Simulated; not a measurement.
Relaxed FeS₂ (marcasite type, space group Pnnm):

```yaml
crystal:
  lattice:
    - [4.43883, 0.00000, 0.00000]
    - [0.00000, 5.40951, 0.00000]
    - [0.00000, 0.00000, 3.38961]
  atoms:
    - { symbol: Fe, position: [0.00000, 0.00000, 0.00000] }
    - { symbol: Fe, position: [0.50000, 0.50000, 0.50000] }
    - { symbol: S, position: [0.20628, 0.37518, 0.00000] }
    - { symbol: S, position: [0.70628, 0.12482, 0.50000] }
    - { symbol: S, position: [0.29372, 0.87518, 0.50000] }
    - { symbol: S, position: [0.79372, 0.62482, 0.00000] }
```

In this cell atom 5 (S, nearest neighbour Fe at 2.227 Å; its periodic images, 3.4 Å or more away, move with it) is moved by s along Cartesian x, unit vector (1.000, 0.000, 0.000); all other atoms and the cell stay fixed.

All values below come from PBE (plane waves to 420 eV, PAW, scalar-relativistic). k mesh 6×5×8 (Γ-centred), Fermi-Dirac smearing 0.05 eV. Energies are smeared free energies. FeS2 is run without spin polarisation. FeS2 was relaxed with its symmetry unable to fall. Relaxed FeS2 has the space group of a phase filed in the COD or a table of measured cells, and wasn't matched to it further. ΔE is measured from the undisplaced structure.

| s (Å) | ΔE (meV/cell) |
|---|---|
| -0.220 | 314 |
| -0.176 | 201 |
| -0.132 | 113 |
| -0.088 | 50 |
| -0.044 | 13 |
| 0.000 | 0 |
| 0.044 | 13 |
| 0.088 | 50 |
| 0.132 | 113 |
| 0.176 | 202 |
| 0.220 | 317 |

**Question.** What force constant k = d²E/ds² at s = 0 does the table give?

**Answer.** 13 eV/Å². It is the second difference of the points at s = ±0.088 Å; at ±0.044 Å the rounding of ΔE to 1 meV weighs more.

**Question.** With k = 12.97 eV/Å² from the forces, is the well harmonic out to s = 0.220 Å?

**Answer.** ½ks² = 314 meV/cell against the computed 317 meV/cell, so the well is close to harmonic there.

(A displaced cell: forces are minus the slopes of the energy, force constants its curvatures, and phonons follow from these.)
